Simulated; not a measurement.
A run. Input:

Input:
```yaml
crystal:
  lattice:
    - [-2.795, 2.795, 2.795]
    - [2.795, -2.795, 2.795]
    - [2.795, 2.795, -2.795]
  atoms:
    - { symbol: Rb, position: [0.0, 0.0, 0.0] }
kpoints:
  mp_grid: { grid: [8, 8, 8] }
basis: { xc_grid: 2 }
hamiltonian:
  xc: pbe
  dispersion: d3bj
  pseudopotentials: { paw: { folder: ./paw }, kind: paw }
scf:
  occupations: { method: gaussian, width: 0.1 }
relax:
  f_tol: 0.02
  max_steps: 150
  cell: {}
output: { eigenvalues: true }
```

Output (shortened):

```
Pseudopotential: Rb, paw, valence charge 9
Functional definition: PBE
Crystal: 1 atoms, lattice volume = 87.338 Å³
Basis set: ecut = 420 eV, 1721 PW (Γ), exchange–correlation on 72×72×72 points (8 copies of the dense FFT grid, shifted against one another)
Bands: 9, of which v1, the nominal top of the filled ones, is band 5 counted from 1 (4 counted from 0)
Symmetry: 48 space group operations
Space group: Im-3m (ITA 229), of the structure as read, at distance tolerance 4.4e-5 Å
k-points: 29 of 512
SCF iter   1: F=—  HF=-3267.471409 eV  |F-HF|=—  |Δ(HF+E_count)|=         —  Δρ=2.71e-3  dr2=1.93e-2  ethr=3.10e-3  ⟨swp⟩=6.1  Hψ=1963  notcnv=0
preconditioner: auto → Kerker (q_TF=auto, 1.868 Å⁻¹)
SCF iter   2: F=—  HF=-3267.469572 eV  |F-HF|=—  |Δ(HF+E_count)|=   1.84e-3  Δρ=1.71e-3  dr2=8.96e-3  ethr=2.15e-4  ⟨swp⟩=1.2  Hψ=500  notcnv=0
SCF iter   3: F=—  HF=-3267.468466 eV  |F-HF|=—  |Δ(HF+E_count)|=   1.11e-3  Δρ=6.96e-4  dr2=7.88e-4  ethr=9.96e-5  ⟨swp⟩=2.5  Hψ=355  notcnv=0  defer=3
SCF iter   4: F=—  HF=-3267.468670 eV  |F-HF|=—  |Δ(HF+E_count)|=   2.04e-4  Δρ=1.66e-4  dr2=1.24e-5  ethr=8.76e-6  ⟨swp⟩=2.2  Hψ=385  notcnv=0  defer=3
SCF iter   5: F=—  HF=-3267.468674 eV  |F-HF|=—  |Δ(HF+E_count)|=   4.64e-6  Δρ=3.45e-5  dr2=1.56e-6  ethr=1.37e-7  ⟨swp⟩=2.1  Hψ=342  notcnv=0  defer=3
SCF iter   6: F=—  HF=-3267.468676 eV  |F-HF|=—  |Δ(HF+E_count)|=   1.92e-6  Δρ=9.16e-6  dr2=1.17e-7  ethr=1.73e-8  ⟨swp⟩=1.6  Hψ=267  notcnv=0  defer=3
SCF iter   7: F=-3267.468676 eV  HF=-3267.468676 eV  |F-HF|=5.14e-9  |Δ(HF+E_count)|=   2.02e-7  Δρ=1.44e-6  dr2=2.06e-9  ethr=1.11e-9  ⟨swp⟩=7.4  Hψ=1552  notcnv=0
SCF 1 converged in 7 iterations: F = -3267.468676 eV  dr2 = 2.06e-9
relax step   1: F+E_penalty+E_count = -3267.46867645 eV  Δ(F+E_penalty+E_count) = +0.000e0 eV  max|allowed force component| = 0.000e0 eV/Å  Δτ_max = 0.0000 Å  P = -0.051 GPa  Ω = 87.338 Å³  (7 SCF iters, dr2 threshold 1.00e-7 eV, accepted)
Crystal: 1 atoms, lattice volume = 87.197 Å³
iter 1 solved again at ethr=2.05e-9 eV; its pass at ethr=3.10e-3 eV (dr2=1.84e-7 eV) is discarded
SCF iter   1: F=—  HF=-3267.468720 eV  |F-HF|=—  |Δ(HF+E_count)|=         —  Δρ=5.00e-6  dr2=5.14e-8  ethr=2.05e-9  ⟨swp⟩=3.5  Hψ=2488  notcnv=0
preconditioner: auto → Kerker (q_TF=auto, 1.869 Å⁻¹)
SCF iter   2: F=—  HF=-3267.468720 eV  |F-HF|=—  |Δ(HF+E_count)|=   1.45e-7  Δρ=3.21e-6  dr2=2.43e-8  ethr=5.71e-10  ⟨swp⟩=1.0  Hψ=261  notcnv=0
SCF iter   3: F=-3267.468720 eV  HF=-3267.468720 eV  |F-HF|=5.99e-10  |Δ(HF+E_count)|=  9.33e-10  Δρ=1.02e-6  dr2=1.76e-9  ethr=7.24e-11  ⟨swp⟩=3.0  Hψ=1011  notcnv=0
SCF 2 converged in 3 iterations: F = -3267.468720 eV  dr2 = 1.76e-9
relax step   2: F+E_penalty+E_count = -3267.46871973 eV  Δ(F+E_penalty+E_count) = -4.327e-5 eV  max|allowed force component| = 0.000e0 eV/Å  Δτ_max = 0.0000 Å  P = -0.046 GPa  Ω = 87.197 Å³  energy of the carried Pulay correction = +2.079e-7 eV  (3 SCF iters, …
Crystal: 1 atoms, lattice volume = 85.859 Å³
iter 1 solved again at ethr=7.81e-8 eV; its pass at ethr=3.10e-3 eV (dr2=7.03e-6 eV) is discarded
SCF iter   1: F=—  HF=-3267.468906 eV  |F-HF|=—  |Δ(HF+E_count)|=         —  Δρ=4.54e-5  dr2=4.48e-6  ethr=7.81e-8  ⟨swp⟩=3.1  Hψ=2483  notcnv=0
preconditioner: auto → Kerker (q_TF=auto, 1.873 Å⁻¹)
SCF iter   2: F=—  HF=-3267.468907 eV  |F-HF|=—  |Δ(HF+E_count)|=   2.71e-7  Δρ=2.82e-5  dr2=2.04e-6  ethr=4.98e-8  ⟨swp⟩=1.0  Hψ=261  notcnv=0
SCF iter   3: F=—  HF=-3267.468910 eV  |F-HF|=—  |Δ(HF+E_count)|=   3.24e-6  Δρ=9.62e-6  dr2=1.60e-7  ethr=2.27e-8  ⟨swp⟩=2.4  Hψ=371  notcnv=0
SCF iter   4: F=—  HF=-3267.468912 eV  |F-HF|=—  |Δ(HF+E_count)|=   2.26e-6  Δρ=2.02e-6  dr2=4.05e-9  ethr=1.78e-9  ⟨swp⟩=2.0  Hψ=366  notcnv=0
SCF iter   5: F=—  HF=-3267.468912 eV  |F-HF|=—  |Δ(HF+E_count)|=   5.44e-9  Δρ=3.56e-7  dr2=1.23e-10  ethr=4.51e-11  ⟨swp⟩=2.6  Hψ=389  notcnv=0
SCF iter   6: F=-3267.468912 eV  HF=-3267.468912 eV  |F-HF|=2.00e-11  |Δ(HF+E_count)|=  2.56e-10  Δρ=7.94e-8  dr2=7.43e-12  ethr=1.00e-12  ⟨swp⟩=6.4  Hψ=1015  notcnv=0
SCF 3 converged in 6 iterations: F = -3267.468912 eV  dr2 = 7.43e-12
relax step   3: F+E_penalty+E_count = -3267.46891208 eV  Δ(F+E_penalty+E_count) = -1.923e-4 eV  max|allowed force component| = 0.000e0 eV/Å  Δτ_max = 0.0000 Å  P = +0.001 GPa  Ω = 85.859 Å³  energy of the carried Pulay correction = +2.185e-6 eV  (6 SCF iters, accepted)
Crystal: 1 atoms, lattice volume = 85.859 Å³
iter 1 solved again at ethr=9.06e-8 eV; its pass at ethr=3.10e-3 eV (dr2=8.15e-6 eV) is discarded
SCF iter   1: F=—  HF=-3267.468910 eV  |F-HF|=—  |Δ(HF+E_count)|=         —  Δρ=8.32e-7  dr2=1.04e-10  ethr=9.06e-8  ⟨swp⟩=4.3  Hψ=2953  notcnv=0
preconditioner: auto → Kerker (q_TF=auto, 1.873 Å⁻¹)
SCF iter   2: F=—  HF=-3267.468910 eV  |F-HF|=—  |Δ(HF+E_count)|=   4.62e-7  Δρ=5.43e-7  dr2=3.75e-11  ethr=1.15e-12  ⟨swp⟩=3.8  Hψ=564  notcnv=0
SCF iter   3: F=-3267.468910 eV  HF=-3267.468910 eV  |F-HF|=2.50e-11  |Δ(HF+E_count)|=  2.96e-10  Δρ=1.36e-7  dr2=3.06e-12  ethr=1.00e-12  ⟨swp⟩=6.3  Hψ=1634  notcnv=0
SCF 4 converged in 3 iterations: F = -3267.468910 eV  dr2 = 3.06e-12
relax step   4: F+E_penalty+E_count = -3267.46890993 eV  Δ(F+E_penalty+E_count) = +2.142e-6 eV  max|allowed force component| = 0.000e0 eV/Å  Δτ_max = 0.0000 Å  P = +0.001 GPa  Ω = 85.859 Å³  stress off target by 1.16e-3 GPa  SCF on the basis re-selected at …
basis re-selected at this cell: Δ(F+E_penalty+E_count) = +2.142e-6 eV, ΔP =  0.000 GPa vs the last step
SCF converged after 3 iterations
Stability not checked: this state was not tested for a lower state beside it, because too few of the mixer's solves of this state at the end of the SCF gave a …
Free energy (F): -3267.468910 eV
Harris-Foulkes:  -3267.468910 eV  (|F-HF|=2.50e-11)
Internal energy: -3267.461381 eV  (E = F + TS)
E sigma→0 (E₀):  -3267.465145 eV
Entropy (-TS):   -0.007529 eV (-7.529 meV/atom)
Fermi energy:    2.236011 eV
--- Per-component energies (eV) ---
  E_band       = -116.342963
  E_kinetic    = 179.145241
  E_local      = -699.368907  (includes V_loc(G=0)·N_el)
  E_nonlocal   = 188.050274
  E_hartree    = 191.843282
  E_xc         = -122.802403
  E_vxc        = -127.557776  (∫ρ·V_xc dr)
  E_paw        = -2622.383778  (= ΣΔE_a)
  E_vpaw       = -40.298333  (= ΣTr[D̂ρ^β])
  E_aug_tail   = -0.000017  (compensation charges beyond the density's cutoff)
  E_ewald      = -381.837320
  E_disp       = -0.107754  (pairwise vdW)
  E_smearing   = -0.007529  (= −TS)
  E_closure    =  0.000000  (closes the sum)
  Σ components = -3267.468910   (vs F -3267.468910, Δ=0.00e0)
  [band-id]    e_kinetic+e_local+e_nonlocal+2·e_hartree+e_vxc+e_vpaw+e_augmentation_tail = -116.342952   (vs E_band -116.342963, Δ=1.07e-5)
--- Forces (eV/Å), atoms counted from 1 ---
  atom   1  Rb     0.00000000     0.00000000     0.00000000
  max |Σ_I F_I| component: 0.0 eV/Å
--- Stress (GPa, compression-positive) ---
        0.001156       0.000000       0.000000
        0.000000       0.001156       0.000000
        0.000000       0.000000       0.001156
  P = ⅓ Tr σ = 0.0012 GPa (0.012 kbar)
--- Band table (eV; the first three rows and the last of 29) ---
  k-point 0: bands = ["-26.6637", "-10.6992", "-10.6992", "-10.6992", "0.1591", "5.9404", "5.9404", "5.9404", "6.9147"]
  k-point 1: bands = ["-26.6628", "-10.7168", "-10.7049", "-10.6992", "0.3526", "5.6134", "5.6910", "6.1219", "6.6490"]
  k-point 2: bands = ["-26.6609", "-10.7586", "-10.7186", "-10.6993", "0.9029", "4.7018", "5.2490", "6.6533", "6.7353"]
  k-point 28: bands = ["-26.6537", "-10.7824", "-10.7824", "-10.7824", "3.4258", "3.4258", "5.6110", "5.6110", "5.6110"]
--- Relaxed structure (3 steps of the walk, 3 accepted, 1 SCFs on fresh bases) ---
  F+E_penalty+E_count = -3267.46890993 eV   max|allowed force component| = 0.000e0 eV/Å   (the final SCF, on the basis selected at the relaxed cell)
  cell:  # Å, volume = 85.8589 Å³
    - [-2.7791268516400036, 2.7791268516400036, 2.7791268516400036]
    - [2.7791268516400036, -2.7791268516400036, 2.7791268516400036]
    - [2.7791268516400036, 2.7791268516400036, -2.7791268516400036]
  atoms:
    - { symbol: Rb, position: [0.0, 0.0, 0.0] }
```

Cost: very roughly 10 core-seconds on shared cores.

The cell was relaxed with PBE+D3(BJ) under the symmetry of its start. The pairwise dispersion correction was not fitted to metals. Scalar-relativistic: spin–orbit coupling is off unless named, which matters more the heavier the elements.

Potentials: the earlier of the program's two PAW sets.

The program is a plane-wave DFT code.
